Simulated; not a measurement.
SnO:
```
CELL_PARAMETERS angstrom
      3.82844     0.00000     0.00000
      0.00000     3.82844     0.00000
      0.00000     0.00000    41.00000
ATOMIC_POSITIONS crystal
  Sn 0.50000 0.00000 0.46987
  Sn 0.00000 0.50000 0.41274
  O  0.50000 0.50000 0.44134
  O  0.00000 0.00000 0.44134
  Sn 0.50000 0.00000 0.58726
  Sn 0.00000 0.50000 0.53013
  O  0.50000 0.50000 0.55866
  O  0.00000 0.00000 0.55866
```
The layer is periodic in x and y and isolated along z.

Relaxed with PBE+D3(BJ).

Task: All from PBE+D3(BJ) in a plane-wave PAW code, unless another level is named. Say where in the Brillouin zone the valence-band maximum lies.

Result: very close to the M–Γ line, about 83 % of the way from M.

Task: Predict the ionisation potential (Kohn–Sham).

Result: 4.52 eV.

Task: Give the electron affinity (Kohn–Sham).

Result: 3.48 eV.

Space group P4/nmm (bilayer, started AA). The layer was typed in or built on a layer type; whether it exists free-standing was not checked. Symmetry was held in the PBE+D3(BJ) relaxation; whether a distortion lowers the energy is not shown. Scalar-relativistic: spin–orbit coupling is off unless named, which matters more the heavier the elements.

Potentials: the later of the program's two PAW sets.

Edges and masses are those of Kohn–Sham bands, whose gap is no quasiparticle gap.
